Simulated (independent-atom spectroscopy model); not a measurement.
Angle-resolved photoemission from 0.35 nm Rh on Si

Simulated: angle-resolved photoelectron peak ratio of a uniform film on a substrate, with effective attenuation lengths from TPP-2M inelastic mean free paths (nominal band gaps) corrected for elastic scattering by the single-scattering albedo, Dirac-Hartree-Slater cross sections, magic-angle geometry in the dipole approximation. Angles are from the surface normal. Film Rh (11.39 g/cm³) on Si (2.33 g/cm³), photon energy 1486.7 eV, peaks Rh 3d5/2 (film) and Si 2s (substrate).

Attenuation lengths: 1.27 nm for the film peak in the film, 1.41 nm for the substrate peak in the film and 2.75 nm in the substrate.

The ratio is R = R∞·[1 − exp(−d/(L_f cos θ))]/exp(−d/(L_s cos θ)), with L_f and L_s the first two lengths and R∞ = 5.280 the ratio of the bulk signals, which holds the third.

```
emission angle (°)  film/substrate ratio
                 0                  1.64
                10                  1.66
                20                  1.75
                30                  1.92
                40                  2.21
                45                  2.43
                50                  2.72
                55                  3.11
```
